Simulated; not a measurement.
**Ta3W: rattling a relaxed structure**

The structure comes from a generated guess, relaxed at this level; another structure or a mixture of phases may lie lower.

The calculation used an electronic-structure code, DFT PBE, scalar-relativistic, plane waves, PAW. Cutoff 420 eV; k points 10×10×16 on the computed 4-atom cell (Γ-centred); Gaussian smearing, width 0.10 eV; no spin polarisation.

The cell below (4 atoms, space group Cmmm (No. 65)) is relaxed within its symmetry.

```
Ta W
1.0
     2.74792   -4.75546    0.00000
     2.74792    4.75546    0.00000
     0.00000    0.00000    2.75355
Ta W
3 1
Cartesian
  0.0000 0.0000 0.0000
  1.3740 2.3777 1.3768
  1.3740 -2.3777 1.3768
  2.7479 0.0000 0.0000
```

For the test a repeat of it with 8 atoms (edges 2.75, 5.49, 9.52 Å) was strained at random (σ = 1.5 % a component), the atoms were moved at random (σ = 0.05 Å), and all was relaxed again on a coarse 8×4×4 mesh (in the run’s order of axes) with 0.20 eV smearing, with no symmetry imposed.

Spin–orbit coupling, which can matter for Ta and W, is left out.

Problem. Does it come back?

Solution. It doesn't return. The energy falls by 231 meV/atom on that mesh, the volume changes by -2.1 %, and the end has space group R-3m (No. 166) at a loose tolerance. Relaxed again on an 18×18×18 mesh with 0.10 eV smearing, the new structure lies 226 meV/atom below the first (mesh in the axes of the run's cell; the cell below is made exact in the group named). Space group R-3m (No. 166), trigonal, a = 9.260 Å, c = 2.848 Å. Ta is surrounded by 2 W at 2.84 Å, 6 Ta at 2.84–2.85 Å, 4 Ta at 3.28 Å and 2 W at 3.28 Å; W is surrounded by 6 Ta at 2.84 Å, 2 W at 2.85 Å and 6 Ta at 3.28 Å.

Space group R-3m:H (No. 166). a = 9.260 Å, b = 9.260 Å, c = 2.848 Å, α = 90.00°, β = 90.00°, γ = 120.00°
| atom | site | symmetry | x | y | z |
| --- | --- | --- | --- | --- | --- |
| Ta | 9e | .2/m | 0.1667 | 0.8333 | 0.3333 |
| W | 3a | -3m | 0.0000 | 0.0000 | 0.0000 |

Wall times, where recorded: PBE single point (8 atoms), 7.2 s; PBE cell relaxation (3 runs, 4 to 8 atoms), 71 s to 3 min each. They ran on one thread of AMD EPYC 9R45 (Zen 5). Launch command: `dft run input.yaml --threads 1 --pin off --max-ram 2560MiB --backend cpu --events-out ev --progress --plain --runs-dir out`. This isn't a like-for-like benchmark. The hosts were shared with other jobs. The program was a development build.
